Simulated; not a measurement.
A geometry of BaTiO3 away from equilibrium: step 3 of the relaxation of a generated cell, BaTiO3 built in the LiNbO3 structure type. These are PBEsol (plane waves to 420 eV, PAW, scalar-relativistic) values and carry that method's errors. Γ-centred k-mesh 5×5×5 on the run's cell (coarser than for final values), Fermi–Dirac smearing 0.05 eV. The plane waves were selected for a different cell earlier on the path.

```yaml
crystal:
  lattice:
    - [2.82917, 1.63342, 4.69736]
    - [-2.82917, 1.63342, 4.69736]
    - [0.00000, -3.26685, 4.69736]
  atoms:
    - { symbol: Ba, position: [0.72716, 0.72716, 0.72716] }
    - { symbol: Ba, position: [0.22716, 0.22716, 0.22716] }
    - { symbol: Ti, position: [0.97864, 0.97864, 0.97864] }
    - { symbol: Ti, position: [0.47864, 0.47864, 0.47864] }
    - { symbol: O, position: [0.69981, 0.80759, 0.23652] }
    - { symbol: O, position: [0.80759, 0.23652, 0.69981] }
    - { symbol: O, position: [0.23652, 0.69981, 0.80759] }
    - { symbol: O, position: [0.73652, 0.30759, 0.19981] }
    - { symbol: O, position: [0.30759, 0.19981, 0.73652] }
    - { symbol: O, position: [0.19981, 0.73652, 0.30759] }
```

Task: What forces act on the atoms (eV/Å)?

Result: 
```tsv
atom	Fx	Fy	Fz
Ba1	0.00	0.00	0.69
Ba2	0.00	0.00	0.69
Ti3	0.00	0.00	-0.13
Ti4	0.00	0.00	-0.13
O5	0.79	-0.19	-0.19
O6	-0.56	-0.58	-0.19
O7	-0.23	0.78	-0.19
O8	0.56	-0.58	-0.19
O9	-0.79	-0.19	-0.19
O10	0.23	0.78	-0.19
```

The path ends in R3m (No. 160). No spin polarisation in the result.

The run could not lose the symmetry of its start.

The first start was generated by placing the elements on the sites of a structure type. A measured structure of BaTiO3 has the same space group, R3m (No. 160); the sites were not compared with it. Another known form has space group No. 99.
